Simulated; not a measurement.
Input:

Input:
```yaml
crystal:
  lattice:
    - [0.0, 2.4757944962, 2.4757944962]
    - [2.4757944962, 0.0, 2.4757944962]
    - [2.4757944962, 2.4757944962, 0.0]
  atoms:
    - { symbol: Mn, position: [0.5, 0.5, 0.5] }
    - { symbol: Mn, position: [0.75, 0.75, 0.75] }
kpoints:
  mp_grid: { grid: [14, 14, 14] }
basis: { xc_grid: 2 }
hamiltonian:
  xc: pbe
  pseudopotentials: { kind: paw }
scf:
  occupations: { method: gaussian, width: 0.1 }
relax:
  f_tol: 0.01
  max_steps: 60
  cell: { stress_tol: 0.015 }
output: { eigenvalues: true }
```

Output (shortened):

```
Pseudopotential: Mn, paw, valence charge 15
Functional definition: PBE
Crystal: 2 atoms, lattice volume = 30.351 Å³
Basis set: ecut = 420 eV, 609 PW (Γ), exchange–correlation on 48×48×48 points (8 copies of the dense FFT grid, shifted against one another)
Bands: 19, of which v1, the nominal top of the filled ones, is band 15 counted from 1 (14 counted from 0)
Symmetry: 48 space group operations
Space group: Fd-3m (ITA 227), of the structure as read, at distance tolerance 3.1e-5 Å
k-points: 104 of 2744
SCF iter   1: F=—  HF=-7794.854979 eV  |F-HF|=—  |Δ(HF+E_count)|=         —  Δρ=6.00e-3  dr2=4.51e-3  ethr=1.77e-3  ⟨swp⟩=3.0  Hψ=7355  notcnv=0
preconditioner: auto → Kerker (q_TF=auto, 2.723 Å⁻¹)
SCF iter   2: F=—  HF=-7794.856459 eV  |F-HF|=—  |Δ(HF+E_count)|=   1.48e-3  Δρ=3.65e-3  dr2=1.60e-3  ethr=1.50e-5  ⟨swp⟩=2.2  Hψ=4299  notcnv=0
SCF iter   3: F=—  HF=-7794.857569 eV  |F-HF|=—  |Δ(HF+E_count)|=   1.11e-3  Δρ=8.10e-4  dr2=1.41e-4  ethr=5.35e-6  ⟨swp⟩=2.0  Hψ=2325  notcnv=0
SCF iter   4: F=—  HF=-7794.857628 eV  |F-HF|=—  |Δ(HF+E_count)|=   5.90e-5  Δρ=3.48e-4  dr2=4.60e-5  ethr=4.70e-7  ⟨swp⟩=2.1  Hψ=2789  notcnv=0
SCF iter   5: F=—  HF=-7794.857640 eV  |F-HF|=—  |Δ(HF+E_count)|=   1.27e-5  Δρ=1.07e-4  dr2=3.44e-6  ethr=1.53e-7  ⟨swp⟩=2.0  Hψ=2684  notcnv=0
SCF iter   6: F=-7794.857641 eV  HF=-7794.857641 eV  |F-HF|=1.32e-8  |Δ(HF+E_count)|=   1.18e-6  Δρ=1.67e-5  dr2=6.29e-8  ethr=3.33e-10  ⟨swp⟩=4.4  Hψ=9100  notcnv=0
SCF 1 converged in 6 iterations: F = -7794.857641 eV  dr2 = 6.29e-8
relax step   1: F+E_penalty+E_count = -7794.85764143 eV  Δ(F+E_penalty+E_count) = +0.000e0 eV  max|allowed force component| = 1.850e-17 eV/Å  Δτ_max = 0.0000 Å  P = -0.002 GPa  Ω = 30.351 Å³  (6 SCF iters, dr2 threshold 1.00e-7 eV, accepted)
Crystal: 2 atoms, lattice volume = 30.351 Å³
iter 1 solved again at ethr=3.95e-8 eV; its pass at ethr=3.10e-3 eV (dr2=1.18e-5 eV) is discarded
SCF iter   1: F=—  HF=-7794.857637 eV  |F-HF|=—  |Δ(HF+E_count)|=         —  Δρ=1.67e-5  dr2=6.31e-8  ethr=3.95e-8  ⟨swp⟩=3.0  Hψ=13519  notcnv=0
preconditioner: auto → Kerker (q_TF=auto, 2.723 Å⁻¹)
SCF iter   2: F=—  HF=-7794.857641 eV  |F-HF|=—  |Δ(HF+E_count)|=   4.62e-6  Δρ=9.36e-6  dr2=3.50e-8  ethr=2.10e-10  ⟨swp⟩=2.7  Hψ=3213  notcnv=0
SCF iter   3: F=—  HF=-7794.857641 eV  |F-HF|=—  |Δ(HF+E_count)|=   2.44e-9  Δρ=4.67e-6  dr2=6.90e-9  ethr=1.17e-10  ⟨swp⟩=1.1  Hψ=1996  notcnv=0
SCF iter   4: F=—  HF=-7794.857641 eV  |F-HF|=—  |Δ(HF+E_count)|=  5.18e-10  Δρ=6.34e-7  dr2=6.57e-11  ethr=2.30e-11  ⟨swp⟩=2.1  Hψ=2729  notcnv=0
SCF iter   5: F=—  HF=-7794.857641 eV  |F-HF|=—  |Δ(HF+E_count)|=  1.02e-10  Δρ=4.82e-7  dr2=5.03e-11  ethr=1.00e-12  ⟨swp⟩=2.0  Hψ=2785  notcnv=0
SCF iter   6: F=-7794.857641 eV  HF=-7794.857641 eV  |F-HF|=0.00e0  |Δ(HF+E_count)|=    0.00e0  Δρ=9.13e-8  dr2=1.59e-12  ethr=1.00e-12  ⟨swp⟩=4.2  Hψ=9089  notcnv=0
SCF 2 converged in 6 iterations: F = -7794.857641 eV  dr2 = 1.59e-12
relax step   2: F+E_penalty+E_count = -7794.85764144 eV  Δ(F+E_penalty+E_count) = -5.711e-9 eV  max|allowed force component| = 2.776e-17 eV/Å  Δτ_max = 0.0000 Å  P = -0.002 GPa  Ω = 30.351 Å³  stress off target by 2.13e-3 GPa  SCF on the basis re-selected at …
basis re-selected at this cell: Δ(F+E_penalty+E_count) = -5.711e-9 eV, ΔP = +0.000 GPa vs the last step
the relaxation is at rest under the 48 symmetry operations that the run kept from its start: a minimum is not shown …
SCF converged after 6 iterations
Free energy (F): -7794.857641 eV
Harris-Foulkes:  -7794.857641 eV  (|F-HF|=0.00e0)
Internal energy: -7794.850512 eV  (E = F + TS)
E sigma→0 (E₀):  -7794.854076 eV
Entropy (-TS):   -0.007130 eV (-3.565 meV/atom)
Fermi energy:    12.983781 eV
--- Per-component energies (eV) ---
  E_band       = -519.613243
  E_kinetic    = 618.205003
  E_local      = -4355.635627  (includes V_loc(G=0)·N_el)
  E_nonlocal   = 481.913109
  E_hartree    = 1812.876970
  E_xc         = -228.282443
  E_vxc        = -292.277223  (∫ρ·V_xc dr)
  E_paw        = -2599.241591  (= ΣΔE_a)
  E_vpaw       = -597.572525  (= ΣTr[D̂ρ^β])
  E_aug_tail   = -0.000019  (compensation charges beyond the density's cutoff)
  E_ewald      = -3524.685914
  E_smearing   = -0.007130  (= −TS)
  E_closure    =  0.000000  (closes the sum)
  Σ components = -7794.857641   (vs F -7794.857641, Δ=0.00e0)
  [band-id]    e_kinetic+e_local+e_nonlocal+2·e_hartree+e_vxc+e_vpaw+e_augmentation_tail = -519.613342   (vs E_band -519.613243, Δ=-9.84e-5)
--- Forces (eV/Å), atoms counted from 1 ---
  atom   1  Mn     0.00000000     0.00000000     0.00000000
  atom   2  Mn     0.00000000     0.00000000     0.00000000
  max |Σ_I F_I| component: 7.40e-17 eV/Å
--- Stress (GPa, compression-positive) ---
       -0.002128       0.000000       0.000000
        0.000000      -0.002128       0.000000
        0.000000       0.000000      -0.002128
  P = ⅓ Tr σ = -0.0021 GPa (-0.021 kbar)
--- Band table (eV; the first three rows and the last of 104) ---
  k-point 0: bands = ["-65.9585", "-65.4645", "-34.8701", "-34.8701", "-34.8701", "-34.1518", "-34.1518", "-34.1518", "6.9119", "10.8835", "10.8835", "11.2839", "11.2839", "11.2839", "13.4208", "13.4208", "13.4208", "15.2582", "15.2582"]
  k-point 1: bands = ["-65.9539", "-65.4691", "-34.8747", "-34.8747", "-34.8699", "-34.1528", "-34.1471", "-34.1471", "7.0159", "10.8230", "10.8230", "11.2893", "11.3750", "11.3750", "13.3516", "13.4109", "13.4109", "15.2572", "15.2572"]
  k-point 2: bands = ["-65.9405", "-65.4827", "-34.8874", "-34.8874", "-34.8692", "-34.1554", "-34.1344", "-34.1344", "7.3221", "10.7350", "10.7350", "11.3118", "11.5369", "11.5369", "13.1518", "13.3999", "13.3999", "15.2502", "15.2502"]
  k-point 103: bands = ["-65.7123", "-65.7123", "-35.0424", "-35.0424", "-34.5146", "-34.5146", "-33.9843", "-33.9843", "9.9604", "9.9604", "11.7015", "11.7015", "12.3081", "12.3081", "12.7357", "12.7357", "15.4532", "15.4532", "16.8518"]
--- Relaxed structure (1 steps of the walk, 1 accepted, 1 SCFs on fresh bases) ---
  F+E_penalty+E_count = -7794.85764144 eV   max|allowed force component| = 2.776e-17 eV/Å   (the final SCF, on the basis selected at the relaxed cell)
  cell:  # Å, volume = 30.3511 Å³
    - [0.0, 2.4757944962, 2.4757944962]
    - [2.4757944962, 0.0, 2.4757944962]
    - [2.4757944962, 2.4757944962, 0.0]
  atoms:
    - { symbol: Mn, position: [0.5, 0.5, 0.5] }
    - { symbol: Mn, position: [0.75, 0.75, 0.75] }
```

Cost: very roughly 6 core-seconds on shared cores.

The start of the workflow was typed in or built on a structure type; neither database checked (COD, Materials Project) lists it. It is not the phase usual at ambient conditions (space group No. 217). The PBE relaxation kept the symmetry of its start; whether a distortion lowers the energy is not shown. No spin polarisation was allowed.

Potentials: the later of the program's two PAW sets.

The program is a plane-wave DFT code.
